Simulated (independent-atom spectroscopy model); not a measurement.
## Data sheet for LiYbF₄ from an independent-atom model

Density 6.094 g/cm³ (from a cell in the Crystallography Open Database); formula mass 256 g/mol; mass fractions Li 2.7 %, Yb 67.6 %, F 29.7 %.

**Photoelectron survey.** Simulated without chemical shifts from Dirac-Slater cross sections, dipole angular factors and TPP-2M paths; analyser transmission is flat. The TPP-2M gap parameter is set to 0, which shortens the paths if the solid is an insulator. Listed are full shells bound by more than 14 eV, with kinetic energy above 150 eV and area above 1 % of the strongest (a doublet is listed only if both partners pass the cuts on binding and kinetic energy, and then whole if its stronger partner passes 1 %); Auger lines and the 2s levels of N, O and F are left out, and shallow levels are bands in real solids.

Conditions: photon energy 1486.7 eV, 54.7° between source and analyser.

Peaks as binding energy (eV) (assignment, relative intensity): 24.1 (Yb 5p3/2, 5.3), 30.3 (Yb 5p1/2, 2.5), 52.0 (Yb 5s, 2.7), 182.4 (Yb 4d5/2, 65.9), 191.2 (Yb 4d3/2, 45.5), 339.7 (Yb 4p3/2, 34.4), 388.7 (Yb 4p1/2, 14.4), 480.5 (Yb 4s, 11.6), 685.4 (F 1s, 100.0).

**X-ray fluorescence.** Calculated with the Sherman equation for a thick sample under monochromatic light: primary fluorescence only, ideal detector. Only a fixed set of main lines is modelled (Kα, Kβ; from Sc Lℓ, Lη, Lα, Lβ1-4,6,15, Lγ1-3; from Gd Mα and Mβ, which are rough), and Siegbahn partners within 80 eV are merged at their weighted mean. Lines under 1 keV or 0.3 % are left out.

Conditions: 15 keV photons, incidence 60°, take-off 40° from the surface.

```
energy (keV)  assignment  relative intensity  depth (μm)
       1.522    Yb Mα1,2                 2.0        0.70
       6.545       Yb Lℓ                 3.5         4.6
       7.411    Yb Lα1,2               100.0         5.7
       7.580       Yb Lη                 1.7         5.9
       8.313      Yb Lβ4                11.8         6.9
       8.402      Yb Lβ1                73.2         7.0
       8.456      Yb Lβ6                 1.3         7.1
       8.537      Yb Lβ3                16.3         7.2
       8.757   Yb Lβ2,15                22.2         7.4
       9.780      Yb Lγ1                 9.2         4.9
      10.121    Yb Lγ2,3                 4.1         4.1
```

The depth is the 1/e sampling depth of each line in this geometry.

**X-ray optical constants.** With n = 1 − δ + iβ, δ and β are computed by summing Henke factors over the formula unit; they are rough near edges. The attenuation length counts photoabsorption alone, and no critical angle is given where β exceeds 0.3 δ.

```tsv
hν (eV)	δ	β	attenuation length (μm)	critical angle (°)
91.84	4.357e-02	3.658e-02	0.0294	–
426	3.415e-03	1.330e-03	0.174	–
524.9	2.338e-03	8.165e-04	0.230	–
676.8	1.306e-03	4.226e-04	0.345	–
2293.2	1.824e-04	5.909e-05	0.728	–
2360	1.733e-04	5.384e-05	0.777	–
2640	1.441e-04	3.789e-05	0.986	0.973
2710	1.375e-04	3.465e-05	1.05	0.950
6403.8	2.519e-05	1.710e-06	9.01	0.407
12398.4	6.876e-06	6.542e-07	12.2	0.212
22162.9	2.191e-06	7.847e-08	56.7	0.120
```

The total electron density is 1.56 per Å³.
